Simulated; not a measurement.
Nb₂O₅ (space group C2/c)

```yaml
crystal:
  lattice:
    - [6.39352, -2.44326, 0.00000]
    - [6.39352, 2.44326, 0.00000]
    - [-1.37711, 0.00000, 5.37817]
  atoms:
    - { symbol: Nb, position: [0.61795, 0.10078, 0.24543] }
    - { symbol: Nb, position: [0.38205, 0.89922, 0.75457] }
    - { symbol: Nb, position: [0.89922, 0.38205, 0.25457] }
    - { symbol: Nb, position: [0.10078, 0.61795, 0.74543] }
    - { symbol: O, position: [0.27600, 0.13526, 0.12799] }
    - { symbol: O, position: [0.72400, 0.86474, 0.87201] }
    - { symbol: O, position: [0.86474, 0.72400, 0.37201] }
    - { symbol: O, position: [0.13526, 0.27600, 0.62799] }
    - { symbol: O, position: [0.10577, 0.89423, 0.75000] }
    - { symbol: O, position: [0.89423, 0.10577, 0.25000] }
    - { symbol: O, position: [0.66271, 0.55871, 0.97660] }
    - { symbol: O, position: [0.33729, 0.44129, 0.02340] }
    - { symbol: O, position: [0.44129, 0.33729, 0.52340] }
    - { symbol: O, position: [0.55871, 0.66271, 0.47660] }
```

The slice is a (-1 0 1) plane (indices of the conventional cell) through the point (0.899, 0.382, 0.255) (fractional), spanned by u = [1 -1 0] and v = [111] in vectors of this cell: u (4.89 Å) and v (12.61 Å, at 90° to u). It covers one period; positions are fractions (u, v).

Level of theory: PBEsol (plane waves to 420 eV, PAW, scalar-relativistic). k mesh 6×6×5. Inside the PAW spheres the values are not all-electron values, and peaks at nuclei hang on which shells count as valence. Nb2O5 is run without spin polarisation. Nb2O5 was relaxed with its symmetry unable to fall.

Question: Around which element is the density of the highest valence band (whole band, smooth part) largest on this plane?

Answer: O. Mean over a disc round each atom, of radius 0.45 times the shortest bond: O 0.042, Nb 0.003 e/Å³.

Question: Around which element is the density of the lowest conduction band (whole band as if filled, smooth part) largest on this plane?

Answer: Nb. Mean over a disc round each atom, of radius 0.45 times the shortest bond: Nb 0.041, O 0.006 e/Å³.

Question: Predict the map of the density of the highest valence band (whole band, smooth part) on the slice.

Answer: 
```
|                |
|                |
|  ..            |
|          ..::  |
|          ..--  |
|          ....  |
|    @@          |
|    ::          |
|                |
|                |
|                |
|                |
|              ..|
|    ::..        |
|    --..        |
|    ....      ..|
|          ..@@..|
|            ::  |
|                |
|                |
```
Scale: ten equal steps from 0.000 (start of ' ') to 0.185 (end of '@'), in the order ' .:-=+*#%@'. Values: density of the highest valence band (whole band, smooth part) in e/Å³. The map has 8 points along u (two characters each, u = 0 at the left) and 20 along v (v = 0 in the bottom row).
